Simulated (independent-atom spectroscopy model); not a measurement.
Ion backscattering of PtI₃

Material: PtI₃, density 6.808 g/cm³ (from a DFT-relaxed cell). Simulated ion backscattering from a thin film (Rutherford cross sections with L'Ecuyer screening, mean atomic weights, no energy loss or resonances); ideal resolution, and atoms about as light as the ion give no peak.

Conditions: 2 MeV ⁴He ions, scattering angle 160°.

| energy (keV) | assignment | relative intensity | kinematic factor | cross section (b/sr) |
| --- | --- | --- | --- | --- |
| 1770 | I | 100.0 | 0.8848 | 3.82 |
| 1847 | Pt | 71.8 | 0.9235 | 8.24 |
